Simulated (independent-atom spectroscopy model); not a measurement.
X-ray reflectivity of ZnO / Al₂O₃

Model calculation of the specular X-ray reflectivity by Parratt recursion with Névot-Croce roughness and Henke factors; no beam divergence or background; θ is the grazing angle of incidence, not 2θ. Photon energy 10000 eV; layers from the top.

```tsv
layer	density (g/cm³)	thickness (nm)	roughness of its top (nm)
ZnO	5	15.9	0.4
Al₂O₃	3.95	substrate	0.93
```

| θ (°) | log₁₀ R |
| --- | --- |
| 0.1 | -0.04 |
| 0.15 | -0.07 |
| 0.2 | -0.13 |
| 0.25 | -0.52 |
| 0.3 | -1.12 |
| 0.35 | -1.70 |
| 0.4 | -1.86 |
| 0.45 | -2.08 |
| 0.5 | -2.44 |
| 0.55 | -2.65 |
| 0.6 | -2.72 |
| 0.65 | -2.87 |
| 0.7 | -3.11 |
| 0.75 | -3.28 |
| 0.8 | -3.34 |
| 0.85 | -3.43 |
| 0.9 | -3.61 |
| 0.95 | -3.77 |
| 1 | -3.84 |
| 1.05 | -3.91 |
| 1.1 | -4.04 |
| 1.15 | -4.18 |
| 1.2 | -4.27 |
| 1.25 | -4.34 |
| 1.3 | -4.44 |
| 1.35 | -4.56 |
| 1.4 | -4.66 |
| 1.45 | -4.74 |
| 1.5 | -4.82 |
| 1.55 | -4.92 |
| 1.6 | -5.02 |
| 1.65 | -5.10 |
| 1.7 | -5.18 |
| 1.75 | -5.27 |
| 1.8 | -5.37 |
| 1.85 | -5.46 |
| 1.9 | -5.54 |
| 1.95 | -5.63 |
| 2 | -5.72 |
| 2.05 | -5.80 |

The reflectivity stays below one half from 0.25° on. Away from its ends the grid shows no minima deeper than 0.02 in log₁₀ R, and log₁₀ R is -5.8 at 2.05°.
